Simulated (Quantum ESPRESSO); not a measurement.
## Quadrupole interaction in KCaCl3

```
CELL_PARAMETERS angstrom
      5.39352     0.00000     0.00000
      0.00000     5.39352     0.00000
      0.00000     0.00000     5.39352
ATOMIC_POSITIONS crystal
  K  0.00000 0.00000 0.00000
  Ca 0.50000 0.50000 0.50000
  Cl 0.00000 0.50000 0.50000
  Cl 0.50000 0.00000 0.50000
  Cl 0.50000 0.50000 0.00000
```
The geometry is a computed Materials Project entry, not a measured one. It is KCaCl3 in Pm-3m; whether this form has been observed was not checked. Stability against distortions was not tested.

Principal values are ordered |Vxx| ≤ |Vyy| ≤ |Vzz|, η = (Vxx − Vyy)/Vzz, and C_Q = eQVzz/h is given by its size. Cores are frozen. Against all-electron runs on small test molecules, this scheme's |Vzz| missed by −3 to −9 % on Cl. Static lattice: thermal averaging is not included.

Quadrupole moments taken as inputs (sizes, barn, from the tables of PySCF and pymatgen): ³⁹K 0.0585, ⁴³Ca 0.0408, ³⁵Cl 0.0817.

**Question.** What do the calculations give at each independent site (field gradients by a PBE PAW density (pw.x of a modified build of Quantum ESPRESSO, JTH datasets) with the all-electron reconstruction of Petrilli and co-workers, 25 Ha, k-mesh 4×4×4 through Γ)?

**Answer.** 
```
site                site symmetry  Vzz (a.u.)   η_Q  ∣C_Q∣ (MHz)
------------------  -------------  ----------  ----  -----------
K (atom 1)                   m-3m           0     –      0 (³⁹K)
Ca (atom 2)                  m-3m           0     –     0 (⁴³Ca)
Cl (atoms 3, 4, 5)          4/mmm       0.338  0.00  6.50 (³⁵Cl)
```
